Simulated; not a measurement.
# How far is this ZrTi3C4 from the hull?

These are results of DFT PBE, scalar-relativistic, plane waves, PAW, not measurements. All cells share a 420 eV cutoff and Γ-centred k meshes spaced at most about 0.3 Å⁻¹ (about 0.25 or finer for metals, 2π included). No spin polarisation.

The zero of energy is the elements' standard structures at the same level; no fitted shifts are applied.

All energies are static (0 K, no zero-point motion). The reference form of C is held partly by dispersion forces, which this level lacks.

The competitors are the elements and 10 reference phases of this chemical system (from databases or known types, among them Ti2C, Ti3C2, Ti8C5, TiC, Zr10C9, ZrC, ZrTi, ZrTi2), relaxed at the same level; other known phases may be missing.

The candidate was reached from: Zr and Ti ordered on rock salt sites.

```
Zr Ti C
1.0
    -2.22426    2.22426    4.42912
     2.22426   -2.22426    4.42912
     2.22426    2.22426   -4.42912
Zr Ti C
1 3 4
Direct
  0.50000 0.50000 0.00000
  0.00000 0.00000 0.00000
  0.75000 0.25000 0.50000
  0.25000 0.75000 0.50000
  0.24394 0.24394 0.00000
  0.00000 0.50000 0.50000
  0.75606 0.75606 0.00000
  0.50000 0.00000 0.50000
```

Task: Into what would it decompose?

Result: Its formation energy is -0.769 eV/atom. The lowest competing mixture at this composition is this:

```json
{"phase": "TiC", "space group": "Fm-3m (No. 225)", "source": "textbook type", "share of atoms": "0.7500", "ΔE_f (eV/atom)": "-0.831"}
{"phase": "ZrC", "space group": "Fm-3m (No. 225)", "source": "textbook type", "share of atoms": "0.2500", "ΔE_f (eV/atom)": "-0.858"}
```

The mixture lies at -0.838 eV/atom, and the candidate lies 69 meV/atom above it (68 meV/atom from unrounded values). The candidate matches no cell in the subsets of the Crystallography Open Database and the Materials Project at hand. It is metastable at best. Whether it is a true minimum wasn't tested by phonons.
